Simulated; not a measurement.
In the unnamed program at the r²SCAN level (PAW), AlNi3B in the anti-perovskite structure (Pm-3m) relaxes to a = 3.771 Å. Al has 12 nearest neighbours from 2.67 Å (cuboctahedral); B has 6 nearest neighbours from 1.89 Å (octahedral). Against the elements it lies at -0.30 eV/atom, with no fitted shifts.

Electronic character: metallic (no gap). The magnetic state found is non-magnetic (starting moments vanished).

An equation-of-state fit gives a bulk modulus of 195 GPa. The relaxed-ion elastic constants in GPa are C11 = 399, C12 = 94.2, C44 = 39.0. The elastic constants imply a Debye temperature near 492 K. Bader charges are Al +1.53, Ni -0.41, B -0.30 e.

The start of the workflow was typed in or built on a structure type; neither database checked (COD, Materials Project) lists it. Whether it is the stable phase at ambient conditions was not checked. Symmetry was held in the r²SCAN relaxation; whether a distortion lowers the energy is not shown. The workflow began spin-polarised and lost its moments. As this level gives no gap, shear constants depend on the k-mesh and smearing (Fermi–Dirac, 0.1 eV here). The references are the lowest solids computed at this level, not always the standard phases.

Potentials: the earlier of the program's two PAW sets. The files were generated under PBE; for other functionals the program regenerates the frozen cores, and for LDA and PBEsol the local potential too.
